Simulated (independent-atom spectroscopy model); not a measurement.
# Electron backscattering and penetration of KIn₅S₈

Material: KIn₅S₈, density 4.306 g/cm³ (from a DFT-relaxed cell). Monte Carlo simulation with 6000 electron tracks, free-atom Dirac elastic cross sections and the Joy-Luo stopping power; no straggling, secondaries or channelling.

Beam tilt 30° from the normal.

```
beam (keV)  backscatter coefficient  mean exit energy / beam energy  depth holding 99 % of tracks (nm)  median deposition depth (nm)  radius holding 90 % of exits (nm)
        15                     0.39                            0.72                               1300                           380                                750
        20                     0.37                            0.72                               2000                           610                               1200
        25                     0.38                            0.73                               2900                           890                               1800
```

Run: 2.2 s of CPU time on 1 thread of Intel(R) Xeon(R) Processor @ 2.60GHz (shared host), peak memory 0.87 GiB.
